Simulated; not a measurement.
Cr2CF2:
```yaml
crystal:
  lattice:
    - [3.03911, 0.00000, 0.00000]
    - [-1.51956, 2.63195, 0.00000]
    - [0.00000, 0.00000, 35.00000]
  atoms:
    - { symbol: F, position: [0.33333, 0.66667, 0.43682] }
    - { symbol: Cr, position: [0.66667, 0.33333, 0.47124] }
    - { symbol: C, position: [0.00000, 0.00000, 0.50000] }
    - { symbol: Cr, position: [0.33333, 0.66667, 0.52876] }
    - { symbol: F, position: [0.66667, 0.33333, 0.56318] }
```
The run is spin-polarised; directions of the spins, atom by atom: 0 ↓ 0 ↑ 0.
The layer is periodic in x and y and isolated along z.

In-plane strain on the PBE-relaxed layer, atoms relaxed; plane-wave PAW PBE. Band edges on the k-mesh, from the upper vacuum level. Strained cells keep their symmetry and size, so buckling under compression is not allowed; words on stability below refer to the unstrained layer.

```
strain x / y (%)  ΔE (meV/atom)  tension xx (N/m)  tension yy (N/m)  thickness (Å)  VBM (eV)  CBM (eV)
----------------  -------------  ----------------  ----------------  -------------  --------  --------
-4 / -4                    41.6            -11.20            -11.20           4.58     -6.04     -5.26
-2 / -2                    10.1             -5.23             -5.23           4.50     -6.14     -5.16
-1 / 0                      0.9             -1.91             -0.57           4.44     -6.20     -5.11
0 / 0                       0.0              0.00              0.00           4.42     -6.24     -5.07
1 / 0                       0.9              1.82              0.54           4.40     -6.25     -5.06
2 / 2                       9.3              4.49              4.49           4.35     -6.24     -5.00
4 / 4                      35.9              8.28              8.28           4.29     -6.17     -4.99
```

Space group P-3m1 (M2XT2 MXene (fcc sites)-type). The layer was typed in or built on a layer type; whether it exists free-standing was not checked. Symmetry was held in the PBE relaxation, as lowered by the spin order; whether a distortion lowers the energy is not shown. Spin order of the final state: antiferromagnetic, chosen from 4 collinear starts compared on coarse meshes (ties went to the first, and starts can fall back to one state), not a proven ground state. No Hubbard U is applied.

Potentials: the later of the program's two PAW sets.

Edges and masses are those of Kohn–Sham bands, whose gap is no quasiparticle gap.
